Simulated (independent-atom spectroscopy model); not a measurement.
**X-ray reflectivity of CdTe / WO₃ / Au / CaF₂ / MgO**

Model calculation of the specular X-ray reflectivity by Parratt recursion with Névot-Croce roughness and Henke factors; no beam divergence or background; θ is the grazing angle of incidence, not 2θ. Photon energy 8047.8 eV; layers from the top.

```
layer  density (g/cm³)  thickness (nm)  roughness of its top (nm)
 CdTe             5.77            1.62                       0.54
  WO₃                7            33.7                       0.54
   Au            18.04            1.83                       0.61
 CaF₂             2.87            2.66                       0.61
  MgO             3.58       substrate                       0.35
```

```
θ (°)  log₁₀ R
 0.07    -0.02
 0.09    -0.02
 0.11    -0.03
 0.13    -0.03
 0.15    -0.04
 0.17    -0.04
 0.19    -0.05
 0.21    -0.06
 0.23    -0.07
 0.25    -0.08
 0.27    -0.09
 0.29    -0.11
 0.31    -0.14
 0.33    -0.20
 0.35    -0.44
 0.37    -0.72
 0.39    -0.71
 0.41    -1.79
 0.43    -1.12
 0.45    -0.90
 0.47    -1.26
 0.49    -3.08
 0.51    -1.42
 0.53    -1.14
 0.55    -1.29
 0.57    -1.90
 0.59    -2.10
 0.61    -1.50
 0.63    -1.37
 0.65    -1.54
 0.67    -2.01
 0.69    -2.16
 0.71    -1.74
 0.73    -1.59
 0.75    -1.69
 0.77    -2.02
 0.79    -2.30
 0.81    -2.04
 0.83    -1.83
 0.85    -1.84
 0.87    -2.05
 0.89    -2.37
 0.91    -2.36
 0.93    -2.12
 0.95    -2.04
 0.97    -2.14
 0.99    -2.39
 1.01    -2.61
 1.03    -2.47
 1.05    -2.30
 1.07    -2.29
 1.09    -2.45
 1.11    -2.72
 1.13    -2.82
 1.15    -2.65
 1.17    -2.53
 1.19    -2.57
 1.21    -2.77
 1.23    -3.04
 1.25    -3.05
```

The reflectivity stays below one half from 0.35° on. Away from its ends the grid shows 8 minima deeper than 0.02 in log₁₀ R, and log₁₀ R is -3.1 at 1.25°.
